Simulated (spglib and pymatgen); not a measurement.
ReB2: one structure

A powder of ReB2 is hexagonal.

Simulated powder pattern, Ag Kα, λ = 0.560885 Å (kinematic, ideal powder, no thermal factors, no anomalous dispersion; the 18 strongest lines at most, above 1 %, up to 2θ = 30°):

| 2θ (°) | I/Imax (%) |
|---|---|
| 8.61 | 58 |
| 12.79 | 24 |
| 13.50 | 100 |
| 15.44 | 22 |
| 17.27 | 13 |
| 18.23 | 54 |
| 21.55 | 11 |
| 22.25 | 21 |
| 23.90 | 26 |
| 25.21 | 16 |
| 25.75 | 3.4 |
| 26.03 | 3.9 |
| 26.12 | 16 |
| 27.20 | 4.5 |
| 28.30 | 19 |
| 28.91 | 14 |
| 29.10 | 4.2 |

Task: Index the lines and give the lattice centring and cell parameters.

Result: Centring P, a = 2.9068 Å, b = 2.9068 Å, c = 7.4729 Å, α = 90.00°, β = 90.00°, γ = 120.00°. Lines: 8.61° (0002), 12.79° (1 0 -1 0), 13.50° (1 0 -1 1), 15.44° (1 0 -1 2), 17.27° (0004), 18.23° (1 0 -1 3), 21.55° (1 0 -1 4), 22.25° (1 1 -2 0), 23.90° (1 1 -2 2), 25.21° (1 0 -1 5), 25.75° (2 0 -2 0), 26.03° (0006), 26.12° (2 0 -2 1), 27.20° (2 0 -2 2), 28.30° (1 1 -2 4), 28.91° (2 0 -2 3), 29.10° (1 0 -1 6). The structure behind the pattern has space group P6₃/mmc (No. 194); the lines alone need not fix it.

Coordinates from mp-1773 of the Materials Project (computed, not measured). By spglib and pymatgen, symprec 0.01 Å.
